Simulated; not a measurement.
According to LDA in a plane-wave PAW code, WO$_{3}$ in the ReO3 type structure (Pm-3m) relaxes to a = 3.777 Å. W has 6 nearest neighbours from 1.89 Å (octahedral); O has 2 nearest neighbours from 1.89 Å (linear). Its formation energy from the elements is -2.22 eV/atom, with no fitted shifts.

The Kohn–Sham gap is 0.57 eV (indirect). The valence maximum lies at R and the conduction minimum at Γ.

The bulk modulus is 260 GPa. The relaxed-ion elastic constants in GPa are C11 = 683, C12 = 49.2, C44 = 70.2. The elastic constants imply a Debye temperature near 607 K. Perturbation theory gives ε∞ = 9.18. Born charges are W +13.22, O -4.41 e. The phonon dispersion is unstable, down to 294i cm⁻¹. Without the LO–TO term the highest mode at Γ lies at 590 cm^-1.

The workflow started from a Materials Project entry (that database holds measured and hypothetical structures alike); the Crystallography Open Database copy checked does not list it. COD files the formula under space group No. 2, 14, 62, 129, 130, 191. Whether it is the stable phase at ambient conditions was not checked. Symmetry was held in the LDA relaxation. The run is not spin-polarised. No Hubbard U is applied. The references are the lowest solids computed at this level, not always the standard phases (solids in place of the gases). Spin–orbit coupling is left out wherever it is not named.

Potentials: the earlier of the program's two PAW sets. The files were generated under PBE; for other functionals the program regenerates the frozen cores, and for LDA and PBEsol the local potential too.
